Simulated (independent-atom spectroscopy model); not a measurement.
X-ray reflectivity of Cu / GaN

Model calculation of the specular X-ray reflectivity by Parratt recursion with Névot-Croce roughness and Henke factors; no beam divergence or background; θ is the grazing angle of incidence, not 2θ. Photon energy 17479.3 eV; layers from the top.

| layer | density (g/cm³) | thickness (nm) | roughness of its top (nm) |
| --- | --- | --- | --- |
| Cu | 8.13 | 28.9 | 0.59 |
| GaN | 6.15 | substrate | 0.47 |

(θ (°), log₁₀ R): (0.070, -0.02), (0.090, -0.02), (0.110, -0.03), (0.130, -0.04), (0.150, -0.06), (0.170, -0.10), (0.190, -0.50), (0.210, -0.81), (0.230, -1.48), (0.250, -1.34), (0.270, -1.78), (0.290, -1.93), (0.310, -1.88), (0.330, -2.39), (0.350, -2.33), (0.370, -2.30), (0.390, -2.79), (0.410, -2.75), (0.430, -2.65), (0.450, -3.07), (0.470, -3.18), (0.490, -2.97), (0.510, -3.27), (0.530, -3.61), (0.550, -3.31), (0.570, -3.45), (0.590, -3.96), (0.610, -3.70), (0.630, -3.65), (0.650, -4.12), (0.670, -4.15), (0.690, -3.91), (0.710, -4.20), (0.730, -4.64), (0.750, -4.25), (0.770, -4.31), (0.790, -4.90), (0.810, -4.69), (0.830, -4.51), (0.850, -4.92)

The reflectivity stays below one half from 0.19° on. Away from its ends the grid shows 10 minima deeper than 0.02 in log₁₀ R, and log₁₀ R is -4.9 at 0.85°. Above the critical angle this step would barely resolve the fastest fringes.
